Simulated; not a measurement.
YRu₂Si₂ (space group I4/mmm)

```xyz
5
Lattice="-2.0890 2.0890 4.7970 2.0890 -2.0890 4.7970 2.0890 2.0890 -4.7970" Properties=species:S:1:pos:R:3 pbc="T T T"
Y      0.0000     0.0000     0.0000
Si     0.0000     0.0000     3.5336
Si     0.0000     0.0000     6.0603
Ru     2.0890     0.0000     2.3985
Ru     0.0000     2.0890     2.3985
```

The slice is a (1 0 -1) plane (indices of the conventional cell) through the point (0.368, 0.368, 0.000) (fractional), spanned by u = [101] and v = [121] in vectors of this cell: u (4.18 Å) and v (10.46 Å, at 90° to u). It covers one period; positions are fractions (u, v).

Calculation: PBE (plane waves to 420 eV, PAW, scalar-relativistic). k mesh 16×16×16. Near the nuclei the fields are pseudised (PAW); where an atom keeps semicore shells as valence, they peak there. YRu2Si2 is run without spin polarisation. YRu2Si2 was relaxed with its symmetry unable to fall.

### Question
Predict the map of the electron localisation function (ELF) on the slice.

### Answer
```
|xx7843553487x|
|4685368863586|
|676337xx73367|
|4542268862245|
|3333136631333|
|2234323333432|
|2235566665532|
|1235788887532|
|1124688886421|
|0013577775310|
|0002478874200|
|0002579975200|
|1124689986421|
|3346776677643|
|335784xx48753|
|22478xxxx8742|
|543685xx58634|
|8744775577447|
|x852577775258|
|8741344443147|
|7522333333225|
|3323432234323|
|6665432234566|
|8876421124678|
|8875311113578|
|8764100001467|
|8763100001367|
|9863100001368|
|9975311113579|
|6777543345777|
|xx6864334686x|
|xx6863223686x|
```
Scale: ten equal steps from 0.06 (start of '0') to 0.77 (end of '9'), in the order '0123456789'. Values: electron localisation function (ELF). The map has 13 points along u (one character each, u = 0 at the left) and 32 along v (v = 0 in the bottom row). Points within 0.5 Å of a nucleus are blanked (x), as the pseudised field means little there.
